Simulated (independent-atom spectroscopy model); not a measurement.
## X-ray reflectivity of SrTiO₃ / GaN

Simulated: specular X-ray reflectivity by Parratt recursion with Névot-Croce roughness and Henke factors; no beam divergence or background; θ is the grazing angle of incidence, not 2θ. Photon energy 8047.8 eV; layers from the top.

| layer | density (g/cm³) | thickness (nm) | roughness of its top (nm) |
| --- | --- | --- | --- |
| SrTiO₃ | 4.53 | 2.21 | 0.54 |
| GaN | 6.15 | substrate | 0.74 |

| θ (°) | log₁₀ R |
| --- | --- |
| 0.1 | -0.01 |
| 0.15 | -0.02 |
| 0.2 | -0.02 |
| 0.25 | -0.03 |
| 0.3 | -0.05 |
| 0.35 | -0.54 |
| 0.4 | -1.16 |
| 0.45 | -1.55 |
| 0.5 | -1.87 |
| 0.55 | -2.15 |
| 0.6 | -2.40 |
| 0.65 | -2.62 |
| 0.7 | -2.84 |
| 0.75 | -3.03 |
| 0.8 | -3.22 |
| 0.85 | -3.38 |
| 0.9 | -3.53 |
| 0.95 | -3.67 |
| 1 | -3.78 |
| 1.05 | -3.89 |
| 1.1 | -3.98 |
| 1.15 | -4.06 |
| 1.2 | -4.13 |
| 1.25 | -4.21 |
| 1.3 | -4.27 |
| 1.35 | -4.34 |
| 1.4 | -4.41 |
| 1.45 | -4.49 |
| 1.5 | -4.56 |
| 1.55 | -4.63 |
| 1.6 | -4.71 |
| 1.65 | -4.79 |
| 1.7 | -4.88 |
| 1.75 | -4.97 |
| 1.8 | -5.05 |
| 1.85 | -5.15 |
| 1.9 | -5.24 |
| 1.95 | -5.34 |
| 2 | -5.44 |
| 2.05 | -5.54 |

The reflectivity stays below one half from 0.35° on. Away from its ends the grid shows no minima deeper than 0.02 in log₁₀ R, and log₁₀ R is -5.5 at 2.05°.
